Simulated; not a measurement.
Cs₂SnI₆:
```xyz
9
Lattice="0.0000 5.9800 5.9800 5.9800 0.0000 5.9800 5.9800 5.9800 0.0000" Properties=species:S:1:pos:R:3 pbc="T T T"
I      2.8678     5.9800     5.9800
I      5.9800     2.8678     5.9800
I      9.0922     5.9800     5.9800
I      5.9800     9.0922     5.9800
I      5.9800     5.9800     2.8678
I      5.9800     5.9800     9.0922
Cs     2.9900     2.9900     2.9900
Cs     8.9699     8.9699     8.9699
Sn     0.0000     0.0000     0.0000
```

Relaxed with HSE06. Special points in fractions of this cell's reciprocal vectors: Γ (0.000, 0.000, 0.000); X (0.500, 0.000, 0.500); U (0.625, 0.250, 0.625); K (0.375, 0.375, 0.750); L (0.500, 0.500, 0.500); W (0.500, 0.250, 0.750).

Question: List the band energies nearest the valence-band maximum at these points for plane-wave PAW HSE06.

Answer: In eV from the valence-band maximum; about four levels below and three above (degenerate sets whole), none deeper than 8.9 eV; points with the same levels are listed once.

| k | below | above |
|---|---|---|
| Γ | -0.46 -0.46 -0.46 0.00 0.00 0.00 | 1.17 5.03 5.14 5.14 5.14 |
| X | -0.66 -0.66 -0.50 -0.02 | 2.30 5.65 5.65 |
| U | -0.62 -0.57 -0.54 -0.14 | 2.28 5.36 5.84 |
| L | -0.46 -0.46 -0.30 -0.22 -0.22 | 2.02 4.61 6.14 |
| W | -0.68 -0.53 -0.33 -0.33 | 2.31 5.57 5.81 5.81 |

Space group Fm-3m. Symmetry was held in the HSE06 relaxation. The hybrid was solved on a coarse mesh, the path and, where they were found, the r²SCAN edge points; its band edges are the extreme levels among these. Spin–orbit coupling is left out wherever it is not named.

Potentials: the later of the program's two PAW sets.
